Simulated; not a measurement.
Two states of GdN

```
Gd N
1.0
     4.82172    2.41086    2.41086
     2.41086    4.82172    2.41086
     2.41086    2.41086    4.82172
Gd N
2 2
Direct
  0.00000 0.00000 0.00000
  0.50000 0.50000 0.50000
  0.25000 0.25000 0.25000
  0.75000 0.75000 0.75000
```

Method: PBE; PAW, plane waves to 420 eV, 6×6×6 Γ-centred mesh, fermi-dirac occupations (width 0.0901 eV), atoms fixed.

State A: Gd1 up, Gd2 up (collinear spin). State B: Gd1 up, Gd2 down (collinear spin).

Which state is lower, and how do they differ?

State A is lower by 8.9 meV an atom at zero smearing. So small a gap isn't resolved on this mesh where a state is a metal.

```tsv
state	free energy (meV/atom)	largest moment in a small sphere (μB)	net moment (μB/cell)	gap on mesh (eV)	pressure (GPa)	largest force (eV/Å)
A	0.0	6.83	13.98	metal	17.8	0.00
B	9.1	6.79	0.00	semimetal	18.4	0.00
```

Origin: a known structure type with other elements, at an estimated volume, so it need not be a known compound. Caveats: semilocal functionals often miss the gap of such magnets; the k mesh is coarse if the cell is a metal; atoms or cell far from equilibrium; f shells without a U or exact exchange are poorly placed.

Of two timed runs behind this (inputs of 4 atoms), the shorter took 15 s of wall time and the longer 16 s, on one thread (processor not recorded). The program was a development build.
